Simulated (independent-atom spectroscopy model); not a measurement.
Simulated for a thin foil from relativistic binary-encounter-Bethe cross sections with tabulated yields, Coster-Kronig feeding and branching; no absorption or detector response. Only a fixed set of main lines is modelled (Kα, Kβ; from Sc Lℓ, Lη, Lα, Lβ1-4,6,15, Lγ1-3; from Gd Mα and Mβ, which are rough), and Siegbahn partners within 80 eV are merged at their weighted mean. Lines under 0.5 % are left out. Conditions: 200 keV beam, spectrum up to 40 keV.

Question: Which composition gives this spectrum?

| energy (keV) | relative intensity |
| --- | --- |
| 0.277 | 11.1 |
| 1.709 | 100.0 |
| 1.766 | 31.3 |
| 7.173 | 2.5 |
| 8.140 | 55.1 |
| 8.428 | 0.62 |
| 9.213 | 4.4 |
| 9.316 | 0.61 |
| 9.343 | 23.2 |
| 9.488 | 5.5 |
| 9.651 | 9.7 |
| 10.895 | 4.3 |
| 11.251 | 2.5 |

In this model the signal per atom, relative to the largest, is 0.223 for the peak at 0.277, 1.00 for the peak at 1.709.

A. Ta₃C₂
B. Ta₂C
C. Ta₂C₃
D. Ta₄C₃

Answer: B. Assignments: 0.277 C Kα1,2, 1.709 Ta Mα1,2, 1.766 Ta Mβ, 7.173 Ta Lℓ, 8.140 Ta Lα1,2, 8.428 Ta Lη, 9.213 Ta Lβ4, 9.316 Ta Lβ6, 9.343 Ta Lβ1, 9.488 Ta Lβ3, 9.651 Ta Lβ2,15, 10.895 Ta Lγ1, 11.251 Ta Lγ2,3. Intensity over signal per atom gives C 11.1/0.223 ≈ 50, Ta 100.0/1.00 ≈ 100, in the ratio 1 : 2.
